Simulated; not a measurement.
# AuCu3-type AcGa3

Method: PBEsol, scalar-relativistic; no spin polarisation; PAW, 600 eV, 8×8×8 k-mesh, Gaussian smearing of 0.05 eV. The datasets are the program's generated set soft_2.

```xyz
4
Lattice="4.5462 0.0000 0.0000 0.0000 4.5462 0.0000 0.0000 0.0000 4.5462" Properties=species:S:1:pos:R:3 pbc="T T T"
Ac    0.0000    0.0000    0.0000
Ga    0.0000    2.2731    2.2731
Ga    2.2731    2.2731    0.0000
Ga    2.2731    0.0000    2.2731
```

The structure was built from a prototype; whether the compound forms in it isn't claimed.

The cell above was scaled in volume, its shape and atoms being fixed by the lattice's symmetry. Energies are counted from the cell above.

The cell is relaxed to zero pressure at this level.

```csv
V (Å³/atom),ΔE (meV/atom),P (GPa)
22.55,7.5,2.7
23.02,1.8,1.3
23.49,0.0,0.0
23.96,1.7,-1.1
24.43,6.6,-2.1
```

(1) What do the points give for the equilibrium volume, the bulk modulus and its pressure derivative (third-order Birch–Murnaghan)?

Answer:

(1) V0 = 23.49 Å³/atom, B0 = 60 GPa, B0′ = 4.6.

B0·V0 = 59.7 GPa × 23.49 Å³ = 8.75 eV/atom sets the scale: near the minimum ΔE ≈ ½ B0 V0 x², with x = V/V0 − 1, and a pressure of 0.6 GPa squeezes the volume by about 1 %. At the ends of the curve: x = −4.0 % predicts 7.0 meV/atom and the run gives 7.5; x = +4.0 % predicts 7.1 meV/atom and the run gives 6.6. The lopsidedness is anharmonic: atoms resist being pushed together more than being pulled apart.

Scalar-relativistic only: spin–orbit splittings of the heavy atoms' levels are missing. The run is a metal.

Time and hardware: 5 of the runs behind this (PBEsol single point; inputs of 4 atoms) took 6 to 23 s of wall time each (median 6.5 s), on 4 threads (processor not recorded). The program was a development build.
